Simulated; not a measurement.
TaTe (CsCl type), relaxed and computed with several functionals (plane waves, PAW).

```csv
functional,a (Å),ΔH_f (eV/atom),B₀ by P(V) fit (GPa)
r²SCAN,3.405,0.22,153
PBE,?,?,?
PBEsol,3.377,0.10,161
```

Task: Complete the blanks.

Result: 
- PBE, a (Å): 3.419
- PBE, ΔH_f (eV/atom): 0.21
- PBE, B₀ by P(V) fit (GPa): 145

Typed or built starts, not in the databases checked: TaTe, CsCl type. All cells were relaxed under the symmetry of their starts (and spin orders); stability against distortions was not tested throughout. Rows with no word on spin ran without spin polarisation. Scalar-relativistic: spin–orbit coupling is off unless named, which matters more the heavier the elements.

Potentials: the earlier of the program's two PAW sets. The files were generated under PBE; for other functionals the program regenerates the frozen cores, and for LDA and PBEsol the local potential too.

The program is a plane-wave DFT code.

Formation energies count from the lowest solids of the elements computed at the same level, not from gases.
